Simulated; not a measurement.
**RaTe in the antiNiAs structure**

Computed with an electronic-structure code (plane waves, PAW, 600 eV cutoff): PBEsol, scalar-relativistic, no spin polarisation, Γ-centred 6×6×4 mesh, 0.05 eV Gaussian smearing. The datasets are the program's generated set soft_2.

```xyz
4
Lattice="4.8935 0.0000 0.0000 -2.4468 4.2379 0.0000 0.0000 0.0000 8.6767" Properties=species:S:1:pos:R:3 pbc="T T T"
Ra    0.0000    2.8253    2.1692
Ra    2.4468    1.4126    6.5075
Te    0.0000    0.0000    0.0000
Te    0.0000    0.0000    4.3383
```

This is a trial structure: the heavier alkaline earths' oxides and chalcogenides take the rock-salt structure.

The run above is the reference. The same cell was run again with other input settings; several of them aren't fit for production, so the rows show the settings' effect and aren't properties of the material.

```tsv
keys changed	outcome	ΔE (meV/atom)	P (GPa)	gap on the mesh (eV)	cell moment (μB)	largest force component (eV/Å)	SCF iterations	rough core-seconds	new warnings
none (reference)	converged	0.0	0.0	1.41	–	0.000	–	–	–
basis.ecutwfc: 600 → "700 eV"; kpoints.mp_grid.grid: [6, 6, 4] → [9, 9, 6]; scf.occupations.method: "gaussian" → "methfessel_paxton"; scf.occupations.width: 0.05 → 0.005	converged	-0.3	0.0	1.43	–	0.000	8	140	–
scf.convergence.dr2_threshold: 1e-09; scf.algorithm: "density_mixing"	converged	0.0	0.0	1.41	–	0.000	10	40	stress scf threshold loose
scf.occupations.method: "gaussian" → "fermi_dirac"; scf.occupations.width: 0.05 → 0.025	converged	0.0	0.0	1.41	–	0.000	8	30	–
```

These changes also left energy (to 0.1 meV/atom), pressure, gap, moment and forces as in the reference: scf.occupations.method: "gaussian" → "cold"; scf.occupations.width: 0.05 → 0.01; basis.ecutrho_ratio: 5 → 4.

ΔE is the energy with the smearing extrapolated to zero. It is left out where the change alters the Hamiltonian or the spin treatment. The varied runs start from atomic densities (corrected by the program's trained start where that serves), with the default search for lower states unless a row changes it.

Q: What happens with these changes: scf.initial_density.chi_scale: 0.1; hamiltonian.xc: "pbesol" → "rpbe"?

A: outcome converged, P (GPa) 2.8, gap on the mesh (eV) 1.64, largest force component (eV/Å) 0.000, SCF iterations 9, rough core-seconds 40.

Q: What happens with these changes: hamiltonian.xc: "pbesol" → "r2scan"; basis.ecutwfc: 600 → "500 eV"?

A: outcome converged, P (GPa) 1.7, gap on the mesh (eV) 1.80, largest force component (eV/Å) 0.000, SCF iterations 8, rough core-seconds 60, new warnings cutoff below recommended.

Of the reference: Semilocal functionals underestimate band gaps, commonly by a third or more. These numbers lack spin–orbit coupling.
